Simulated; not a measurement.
Input:

Input:
```yaml
crystal:
  lattice:
    - [-2.1096010293, 2.1096010293, 5.0808588364]
    - [2.1096010293, -2.1096010293, 5.0808588364]
    - [2.1096010293, 2.1096010293, -5.0808588364]
  atoms:
    - { symbol: La, position: [0.0, 0.0, 0.0] }
    - { symbol: Cu, position: [0.25, 0.75, 0.5] }
    - { symbol: Cu, position: [0.75, 0.25, 0.5] }
    - { symbol: Ge, position: [0.6253019684, 0.6253019684, 0.0] }
    - { symbol: Ge, position: [0.3746980316, 0.3746980316, 0.0] }
kpoints:
  mp_grid: { grid: [14, 14, 14] }
hamiltonian:
  xc: r2scan
  pseudopotentials: { paw: { folder: ./paw }, kind: paw }
scf:
  occupations: { method: gaussian, width: 0.05 }
relax:
  f_tol: 0.01
  max_steps: 60
  cell: { stress_tol: 0.015 }
output: { eigenvalues: true }
```

Output (shortened):

```
Pseudopotential: La, paw, valence charge 11
Pseudopotential: Cu, paw, valence charge 19
Pseudopotential: Ge, paw, valence charge 14
Functional definition: r2SCAN
Crystal: 5 atoms, lattice volume = 90.448 Å³
Basis set: ecut = 500 eV, 2323 PW (Γ), exchange–correlation on 180×180×180 points (64 copies of the dense FFT grid, shifted against one another)
Bands: 47, of which v1, the nominal top of the filled ones, is band 39 counted from 1 (38 counted from 0)
Symmetry: 16 space group operations
Space group: I4/mmm (ITA 139), of the structure as read, at distance tolerance 4.5e-5 Å
k-points: 244 of 2744
SCF iter   1: F=—  HF=-28143.451040 eV  |F-HF|=—  |Δ(HF+E_count)|=         —  Δρ=4.30e-1  dr2=1.66e2  dr2_τ=5.93e-1  ethr=3.10e-3  ⟨swp⟩=6.0  Hψ=37844  notcnv=0
preconditioner: auto → Kerker (q_TF=auto, 2.656 Å⁻¹)
SCF iter   2: F=—  HF=-28157.409553 eV  |F-HF|=—  |Δ(HF+E_count)|=    1.40e1  Δρ=3.33e-1  dr2=5.21e1  dr2_τ=1.69e0  ethr=3.10e-3  ⟨swp⟩=6.2  Hψ=35088  notcnv=0  defer=400
SCF iter   3: F=—  HF=-28136.422374 eV  |F-HF|=—  |Δ(HF+E_count)|=    2.10e1  Δρ=9.47e-2  dr2=4.43e0  dr2_τ=1.08e-1  ethr=3.10e-3  ⟨swp⟩=4.3  Hψ=33140  notcnv=0  defer=864
SCF iter   4: F=—  HF=-28136.131036 eV  |F-HF|=—  |Δ(HF+E_count)|=   2.91e-1  Δρ=4.33e-2  dr2=9.63e-1  dr2_τ=4.70e-3  ethr=3.10e-3  ⟨swp⟩=3.4  Hψ=19095  notcnv=0  defer=875
SCF iter   5: F=—  HF=-28136.275797 eV  |F-HF|=—  |Δ(HF+E_count)|=   1.45e-1  Δρ=2.66e-2  dr2=4.47e-1  dr2_τ=2.73e-3  ethr=1.25e-3  ⟨swp⟩=5.0  Hψ=26349  notcnv=0  defer=606
SCF iter   6: F=—  HF=-28136.209537 eV  |F-HF|=—  |Δ(HF+E_count)|=   6.63e-2  Δρ=3.78e-3  dr2=1.78e-2  dr2_τ=1.05e-3  ethr=5.80e-4  ⟨swp⟩=4.4  Hψ=20836  notcnv=0  defer=605
SCF iter   7: F=—  HF=-28136.204132 eV  |F-HF|=—  |Δ(HF+E_count)|=   5.40e-3  Δρ=1.63e-3  dr2=3.97e-3  dr2_τ=6.99e-5  ethr=2.31e-5  ⟨swp⟩=3.0  Hψ=22677  notcnv=0  defer=626
SCF iter   8: F=—  HF=-28136.204455 eV  |F-HF|=—  |Δ(HF+E_count)|=   3.23e-4  Δρ=1.92e-3  dr2=2.33e-3  dr2_τ=2.57e-5  ethr=5.16e-6  ⟨swp⟩=3.1  Hψ=20610  notcnv=0  defer=620
SCF iter  13: F=-28136.204089 eV  HF=-28136.204089 eV  |F-HF|=1.24e-8  |Δ(HF+E_count)|=   1.39e-7  Δρ=3.35e-6  dr2=1.27e-8  dr2_τ=1.52e-10  ethr=1.30e-10  ⟨swp⟩=12.1  Hψ=61552  notcnv=0
SCF 1 converged in 13 iterations: F = -28136.204089 eV  dr2 = 1.27e-8
relax step   1: F+E_penalty+E_count = -28136.20408928 eV  Δ(F+E_penalty+E_count) = +0.000e0 eV  max|allowed force component| = 8.408e-3 eV/Å  Δτ_max = 0.0000 Å  P = -0.024 GPa  Ω = 90.448 Å³  (13 SCF iters, dr2 threshold 1.00e-7 eV, accepted)
Crystal: 5 atoms, lattice volume = 90.438 Å³
iter 1 solved again at ethr=3.89e-9 eV; its pass at ethr=3.10e-3 eV (dr2=2.99e-6 eV) is discarded
SCF iter   1: F=—  HF=-28136.204096 eV  |F-HF|=—  |Δ(HF+E_count)|=         —  Δρ=6.83e-5  dr2=2.39e-6  dr2_τ=3.85e-6  ethr=3.89e-9  ⟨swp⟩=2.0  Hψ=48595  notcnv=0
preconditioner: auto → Kerker (q_TF=auto, 2.656 Å⁻¹)
SCF iter   2: F=—  HF=-28136.204104 eV  |F-HF|=—  |Δ(HF+E_count)|=   7.56e-6  Δρ=5.08e-5  dr2=1.44e-6  dr2_τ=2.51e-8  ethr=3.10e-9  ⟨swp⟩=2.0  Hψ=20858  notcnv=0
SCF iter   3: F=—  HF=-28136.204104 eV  |F-HF|=—  |Δ(HF+E_count)|=   1.52e-7  Δρ=2.53e-5  dr2=3.61e-7  dr2_τ=5.75e-9  ethr=1.87e-9  ⟨swp⟩=2.0  Hψ=14808  notcnv=0
SCF iter   4: F=—  HF=-28136.204104 eV  |F-HF|=—  |Δ(HF+E_count)|=   7.57e-8  Δρ=8.51e-6  dr2=9.55e-8  dr2_τ=1.01e-9  ethr=4.69e-10  ⟨swp⟩=2.0  Hψ=15264  notcnv=0
SCF iter   5: F=—  HF=-28136.204104 eV  |F-HF|=—  |Δ(HF+E_count)|=   1.41e-8  Δρ=3.44e-6  dr2=1.85e-8  dr2_τ=1.84e-10  ethr=1.24e-10  ⟨swp⟩=2.0  Hψ=15489  notcnv=0
SCF iter   6: F=-28136.204104 eV  HF=-28136.204104 eV  |F-HF|=2.44e-10  |Δ(HF+E_count)|=   1.05e-9  Δρ=1.72e-6  dr2=1.91e-9  dr2_τ=3.08e-11  ethr=6.32e-12  ⟨swp⟩=3.4  Hψ=44584  notcnv=0
SCF 2 converged in 6 iterations: F = -28136.204104 eV  dr2 = 1.91e-9
relax step   2: F+E_penalty+E_count = -28136.20410389 eV  Δ(F+E_penalty+E_count) = -1.461e-5 eV  max|allowed force component| = 4.375e-3 eV/Å  Δτ_max = 0.0006 Å  P = -0.013 GPa  Ω = 90.438 Å³  energy of the carried Pulay correction = +2.684e-6 eV  (6 SCF …
Crystal: 5 atoms, lattice volume = 90.428 Å³
iter 1 solved again at ethr=5.13e-9 eV; its pass at ethr=3.10e-3 eV (dr2=3.95e-6 eV) is discarded
SCF iter   1: F=—  HF=-28136.204103 eV  |F-HF|=—  |Δ(HF+E_count)|=         —  Δρ=7.68e-5  dr2=3.16e-6  dr2_τ=4.73e-6  ethr=5.13e-9  ⟨swp⟩=2.0  Hψ=48606  notcnv=0
preconditioner: auto → Kerker (q_TF=auto, 2.656 Å⁻¹)
SCF iter   2: F=—  HF=-28136.204112 eV  |F-HF|=—  |Δ(HF+E_count)|=   9.05e-6  Δρ=5.50e-5  dr2=1.76e-6  dr2_τ=3.09e-8  ethr=4.10e-9  ⟨swp⟩=2.0  Hψ=20858  notcnv=0
SCF iter   3: F=—  HF=-28136.204111 eV  |F-HF|=—  |Δ(HF+E_count)|=   2.00e-7  Δρ=2.79e-5  dr2=4.82e-7  dr2_τ=7.37e-9  ethr=2.28e-9  ⟨swp⟩=2.0  Hψ=14821  notcnv=0
SCF iter   4: F=—  HF=-28136.204111 eV  |F-HF|=—  |Δ(HF+E_count)|=   5.34e-8  Δρ=9.74e-6  dr2=1.37e-7  dr2_τ=1.21e-9  ethr=6.25e-10  ⟨swp⟩=2.0  Hψ=14714  notcnv=0
SCF iter   5: F=—  HF=-28136.204111 eV  |F-HF|=—  |Δ(HF+E_count)|=   9.97e-9  Δρ=4.21e-6  dr2=2.97e-8  dr2_τ=2.60e-10  ethr=1.78e-10  ⟨swp⟩=2.0  Hψ=15484  notcnv=0
SCF iter   6: F=—  HF=-28136.204111 eV  |F-HF|=—  |Δ(HF+E_count)|=  7.64e-10  Δρ=1.72e-6  dr2=2.44e-9  dr2_τ=4.94e-11  ethr=3.86e-11  ⟨swp⟩=2.0  Hψ=18345  notcnv=0
SCF iter   7: F=—  HF=-28136.204111 eV  |F-HF|=—  |Δ(HF+E_count)|=  8.22e-10  Δρ=1.56e-6  dr2=1.56e-9  dr2_τ=1.43e-11  ethr=1.78e-12  ⟨swp⟩=5.0  Hψ=40897  notcnv=0
SCF iter   8: F=-28136.204111 eV  HF=-28136.204111 eV  |F-HF|=9.46e-11  |Δ(HF+E_count)|=  4.37e-11  Δρ=5.60e-7  dr2=3.23e-10  dr2_τ=1.03e-11  ethr=1.78e-12  ⟨swp⟩=4.0  Hψ=35875  notcnv=0
SCF 3 converged in 8 iterations: F = -28136.204111 eV  dr2 = 3.23e-10
relax step   3: F+E_penalty+E_count = -28136.20411144 eV  Δ(F+E_penalty+E_count) = -7.559e-6 eV  max|allowed force component| = 1.628e-5 eV/Å  Δτ_max = 0.0006 Å  P = +0.000 GPa  Ω = 90.428 Å³  energy of the carried Pulay correction = +5.775e-6 eV  (8 SCF …
Crystal: 5 atoms, lattice volume = 90.428 Å³
iter 1 solved again at ethr=4.38e-8 eV; its pass at ethr=3.10e-3 eV (dr2=3.37e-5 eV) is discarded
SCF iter   1: F=—  HF=-28136.204140 eV  |F-HF|=—  |Δ(HF+E_count)|=         —  Δρ=3.36e-5  dr2=1.86e-8  dr2_τ=6.48e-10  ethr=4.38e-8  ⟨swp⟩=3.1  Hψ=70049  notcnv=0
preconditioner: auto → Kerker (q_TF=auto, 2.656 Å⁻¹)
SCF iter   2: F=—  HF=-28136.204103 eV  |F-HF|=—  |Δ(HF+E_count)|=   3.73e-5  Δρ=1.70e-5  dr2=4.81e-9  dr2_τ=4.74e-8  ethr=2.41e-11  ⟨swp⟩=2.9  Hψ=22776  notcnv=0
SCF iter   3: F=—  HF=-28136.204106 eV  |F-HF|=—  |Δ(HF+E_count)|=   3.19e-6  Δρ=1.33e-6  dr2=9.13e-10  dr2_τ=2.65e-11  ethr=6.24e-12  ⟨swp⟩=2.0  Hψ=18912  notcnv=0
SCF iter   4: F=—  HF=-28136.204106 eV  |F-HF|=—  |Δ(HF+E_count)|=  4.80e-10  Δρ=3.30e-7  dr2=6.66e-11  dr2_τ=1.38e-11  ethr=1.19e-12  ⟨swp⟩=2.0  Hψ=18649  notcnv=0
SCF iter   5: F=—  HF=-28136.204106 eV  |F-HF|=—  |Δ(HF+E_count)|=  5.53e-10  Δρ=2.02e-7  dr2=5.00e-11  dr2_τ=5.31e-13  ethr=1.00e-12  ⟨swp⟩=1.1  Hψ=11503  notcnv=0
SCF iter   6: F=—  HF=-28136.204106 eV  |F-HF|=—  |Δ(HF+E_count)|=  2.91e-11  Δρ=1.03e-7  dr2=1.69e-11  dr2_τ=3.49e-13  ethr=1.00e-12  ⟨swp⟩=1.0  Hψ=11470  notcnv=0
SCF iter   7: F=—  HF=-28136.204106 eV  |F-HF|=—  |Δ(HF+E_count)|=  1.82e-11  Δρ=9.01e-8  dr2=4.54e-12  dr2_τ=1.55e-13  ethr=1.00e-12  ⟨swp⟩=1.0  Hψ=11468  notcnv=0
SCF iter   8: F=-28136.204106 eV  HF=-28136.204106 eV  |F-HF|=2.18e-11  |Δ(HF+E_count)|=  7.28e-12  Δρ=1.36e-8  dr2=1.75e-13  dr2_τ=5.11e-15  ethr=1.00e-12  ⟨swp⟩=5.0  Hψ=46913  notcnv=0
SCF 4 converged in 8 iterations: F = -28136.204106 eV  dr2 = 1.75e-13
relax step   4: F+E_penalty+E_count = -28136.20410577 eV  Δ(F+E_penalty+E_count) = +5.671e-6 eV  max|allowed force component| = 1.664e-5 eV/Å  Δτ_max = 0.0000 Å  P = +0.000 GPa  Ω = 90.428 Å³  stress off target by 1.23e-4 GPa  SCF on the basis re-selected at …
basis re-selected at this cell: Δ(F+E_penalty+E_count) = +5.671e-6 eV, ΔP =  0.000 GPa vs the last step
the relaxation is at rest under the 16 symmetry operations that the run kept from its start: a minimum is not shown …
SCF converged after 8 iterations
Stability not checked: this state was not tested for a lower state beside it, because too few of the mixer's solves of this state at the end of the SCF gave a …
Free energy (F): -28136.204106 eV
Harris-Foulkes:  -28136.204106 eV  (|F-HF|=2.18e-11)
Internal energy: -28136.201930 eV  (E = F + TS)
E sigma→0 (E₀):  -28136.203018 eV
Entropy (-TS):   -0.002176 eV (-0.435 meV/atom)
Fermi energy:    13.375366 eV
--- Per-component energies (eV) ---
  E_band       = -1104.427314
  E_kinetic    = 893.232791
  E_local      = -15917.260751  (includes V_loc(G=0)·N_el)
  E_nonlocal   = 2316.403269
  E_hartree    = 7152.032673
  E_xc         = -393.756003
  E_vxc        = -479.372225  (∫ρ·V_xc dr)
  E_paw        = -13153.428717  (= ΣΔE_a)
  E_vpaw       = -2248.547090  (= ΣTr[D̂ρ^β])
  E_aug_tail   = 0.000835  (compensation charges beyond the density's cutoff)
  E_vtau       = 27.050493  (kinetic-family band-sum trace: ∫τ·v_τ [+ j·A + Jᵃ·Aᵃ] dr)
  E_ewald      = -9030.720515
  E_core_change = -2.705512  (= ΣΔE_core)
  E_smearing   = -0.002176  (= −TS)
  E_closure    = 0.000000  (closes the sum)
  Σ components = -28136.204106   (vs F -28136.204106, Δ=0.00e0)
  [band-id]    e_kinetic+e_local+e_nonlocal+2·e_hartree+e_vxc+e_vpaw+e_augmentation_tail+e_vtau = -1104.427333   (vs E_band -1104.427314, Δ=-1.92e-5)
--- Forces (eV/Å), atoms counted from 1 ---
  atom   1  La     0.00000000     0.00000000     0.00000000
  atom   2  Cu     0.00000000     0.00000000     0.00000000
  atom   3  Cu     0.00000000     0.00000000     0.00000000
  atom   4  Ge     0.00000000     0.00000000    -0.00001664
  atom   5  Ge     0.00000000     0.00000000     0.00001664
  max |Σ_I F_I| component: 6.59e-17 eV/Å
--- Stress (GPa, compression-positive) ---
        0.000123       0.000000       0.000000
        0.000000       0.000123       0.000000
        0.000000       0.000000       0.000054
  P = ⅓ Tr σ = 0.0001 GPa (0.001 kbar)
--- Band table (eV; the first three rows and the last of 244) ---
  k-point 0: bands = ["-103.4718", "-103.4708", "-59.3078", "-59.3064", "-59.2889", "-59.2889", "-59.2809", "-59.2809", "-20.2769", "-11.5856", "-11.5151", "-11.5151", "-11.4464", "-11.4464", "-11.4427", "-11.4357", "-11.4343", "-11.4195", "-11.4075", …
  k-point 1: bands = ["-103.4717", "-103.4708", "-59.3077", "-59.3064", "-59.2890", "-59.2885", "-59.2814", "-59.2809", "-20.2749", "-11.5856", "-11.5153", "-11.5152", "-11.4466", "-11.4462", "-11.4424", "-11.4354", "-11.4344", "-11.4197", "-11.4072", …
  k-point 2: bands = ["-103.4717", "-103.4709", "-59.3077", "-59.3065", "-59.2891", "-59.2873", "-59.2826", "-59.2808", "-20.2694", "-11.5856", "-11.5160", "-11.5155", "-11.4471", "-11.4456", "-11.4417", "-11.4348", "-11.4343", "-11.4203", "-11.4063", …
  k-point 243: bands = ["-103.4718", "-103.4708", "-59.3078", "-59.3064", "-59.2889", "-59.2889", "-59.2809", "-59.2809", "-20.2756", "-11.5882", "-11.5206", "-11.5206", "-11.4458", "-11.4406", "-11.4406", "-11.4326", "-11.4293", "-11.4244", "-11.4034", …
--- Relaxed structure (3 steps of the walk, 3 accepted, 1 SCFs on fresh bases) ---
  F+E_penalty+E_count = -28136.20410577 eV   max|allowed force component| = 1.664e-5 eV/Å   (the final SCF, on the basis selected at the relaxed cell)
  cell:  # Å, volume = 90.4277 Å³
    - [-2.110095713735393, 2.110095713735393, 5.077350583517207]
    - [2.110095713735393, -2.110095713735393, 5.077350583517207]
    - [2.110095713735393, 2.110095713735393, -5.077350583517207]
  atoms:
    - { symbol: La, position: [0.0, 0.0, 0.0] }
    - { symbol: Cu, position: [0.25000000000000006, 0.7499999999999999, 0.49999999999999994] }
    - { symbol: Cu, position: [0.7499999999999999, 0.25000000000000006, 0.49999999999999994] }
    - { symbol: Ge, position: [0.6254159197968377, 0.6254159197968377, 0.0] }
    - { symbol: Ge, position: [0.37458408020316225, 0.37458408020316225, 0.0] }
```

Cost: very roughly 13 core-minutes on shared cores.

The first step of the workflow began from a Materials Project structure, measured or hypothetical; the Crystallography Open Database copy checked does not list it. Its standing as an ambient phase is unchecked. The r²SCAN relaxation kept the symmetry of its start; its stability against distortions is not shown here. The run is not spin-polarised. Spin–orbit coupling is left out wherever it is not named.

Potentials: the earlier of the program's two PAW sets. The files were generated under PBE; for other functionals the program regenerates the frozen cores, and for LDA and PBEsol the local potential too.

The program is a plane-wave DFT code.
